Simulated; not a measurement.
Mg4Te3S:
```
CELL_PARAMETERS angstrom
      4.41227     0.00000     0.00000
      0.00000     8.89225     0.00000
      0.00000     0.00000     6.16680
ATOMIC_POSITIONS crystal
  Mg 0.00000 0.27397 0.98137
  Mg 0.00000 0.72603 0.98137
  Mg 0.50000 0.00000 0.48443
  Mg 0.50000 0.50000 0.54743
  Te 0.50000 0.26477 0.25124
  Te 0.50000 0.73523 0.25124
  Te 0.00000 0.00000 0.75548
  S  0.00000 0.50000 0.74743
```

This is the PBEsol-relaxed structure. Tensor components refer to the Cartesian frame of this cell.

Problem. All from DFT-PBEsol with PAW potentials, unless another level is named. Give the electronic dielectric constant ε∞ (DFPT).

Solution. 5.40 (xx), 5.41 (yy), 5.40 (zz).

Problem. And the largest static χ(2) component?

Solution. 22 pm/V.

Problem. Give the Born charges (a third of the trace).

Solution. Mg +1.84 to +2.04, Te -1.84 to -1.83, S -2.23 e.

Space group Pmm2. The workflow started from a Materials Project entry (that database holds measured and hypothetical structures alike); the Crystallography Open Database copy checked does not list it. Whether it is the stable phase at ambient conditions was not checked. The cell was relaxed with PBEsol under the symmetry of its start; of distortions, only those at the zone centre were tested. Scalar-relativistic: spin–orbit coupling is off unless named, which matters more the heavier the elements.

Potentials: the later of the program's two PAW sets.
